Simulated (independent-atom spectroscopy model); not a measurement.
**X-ray reflectivity of CeO₂ / InP**

Model calculation of the specular X-ray reflectivity by Parratt recursion with Névot-Croce roughness and Henke factors; no beam divergence or background; θ is the grazing angle of incidence, not 2θ. Photon energy 8047.8 eV; layers from the top.

```tsv
layer	density (g/cm³)	thickness (nm)	roughness of its top (nm)
CeO₂	6.55	45.8	0.38
InP	4.81	substrate	0.82
```

(θ (°), log₁₀ R): (0.070, -0.03), (0.090, -0.03), (0.110, -0.04), (0.130, -0.05), (0.150, -0.06), (0.170, -0.07), (0.190, -0.08), (0.210, -0.09), (0.230, -0.11), (0.250, -0.13), (0.270, -0.16), (0.290, -0.19), (0.310, -0.25), (0.330, -0.35), (0.350, -0.55), (0.370, -0.75), (0.390, -0.97), (0.410, -1.09), (0.430, -1.24), (0.450, -1.42), (0.470, -1.46), (0.490, -1.55), (0.510, -1.74), (0.530, -1.80), (0.550, -1.80), (0.570, -1.93), (0.590, -2.09), (0.610, -2.10), (0.630, -2.10), (0.650, -2.21), (0.670, -2.38), (0.690, -2.38), (0.710, -2.35), (0.730, -2.44), (0.750, -2.60), (0.770, -2.64), (0.790, -2.59), (0.810, -2.63), (0.830, -2.78), (0.850, -2.88), (0.870, -2.83), (0.890, -2.82), (0.910, -2.92), (0.930, -3.06), (0.950, -3.06), (0.970, -3.01), (0.990, -3.06), (1.010, -3.19), (1.030, -3.27), (1.050, -3.22)

The reflectivity stays below one half from 0.33° on. Away from its ends the grid shows 5 minima deeper than 0.02 in log₁₀ R, and log₁₀ R is -3.2 at 1.05°.
